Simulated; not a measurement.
**AcTe in the WC-type structure**

Method: r²SCAN, scalar-relativistic; no spin polarisation; PAW, 600 eV, Γ-centred 10×10×8 mesh, 0.05 eV Gaussian smearing; PAW files: the program's generated set soft_2.

```
CELL_PARAMETERS angstrom
4.46535 0.00000 0.00000
-2.23267 3.86710 0.00000
0.00000 0.00000 4.43020
ATOMIC_POSITIONS crystal
Ac 0.00000 0.00000 0.00000
Te 0.66667 0.33333 0.50000
```

The structure was built from a prototype; whether the compound forms in it isn't claimed.

The cell above was scaled in volume, and shape and atoms were relaxed at each volume within its symmetry. Energies are counted from the cell above.

| V (Å³/atom) | ΔE (meV/atom) | P (GPa) |
| --- | --- | --- |
| 36.72 | 10.1 | 2.1 |
| 37.49 | 2.5 | 1.0 |
| 38.25 | 0.0 | 0.0 |
| 39.02 | 2.1 | -0.9 |
| 39.78 | 8.3 | -1.7 |
| 40.93 | ? | ? |

(1) Fill in the withheld row.

(2) What do the points give for the equilibrium volume, the bulk modulus and its pressure derivative (third-order Birch–Murnaghan)?

Answers:

(1) ΔE (meV/atom): 24.5, P (GPa): -2.8.

(2) V0 = 38.27 Å³/atom, B0 = 48 GPa, B0′ = 4.0.

B0·V0 = 47.7 GPa × 38.27 Å³ = 11.40 eV/atom sets the scale: near the minimum ΔE ≈ ½ B0 V0 x², with x = V/V0 − 1, and a pressure of 0.5 GPa squeezes the volume by about 1 %. At the ends of the curve: x = −4.1 % predicts 9.4 meV/atom and the run gives 10.1; x = +6.9 % predicts 27.4 meV/atom and the run gives 24.5. The lopsidedness is anharmonic: atoms resist being pushed together more than being pulled apart.

No spin–orbit coupling, a notable omission for heavy elements. The cell is a metal with an odd number of electrons, and spin polarisation wasn't tried.

Wall-clock times with 2 atoms in the input, where recorded: r2SCAN fixed-volume relaxation (5 runs), 48 to 68 s each; r2SCAN single point, 65 s. They ran on 2 threads (processor not recorded). Launch command: `dft run input.yaml --threads 2 --pin off --max-ram 3072MiB --backend cpu --events-out ev --progress --plain --runs-dir out`. This isn't a like-for-like benchmark. The program was a development build.
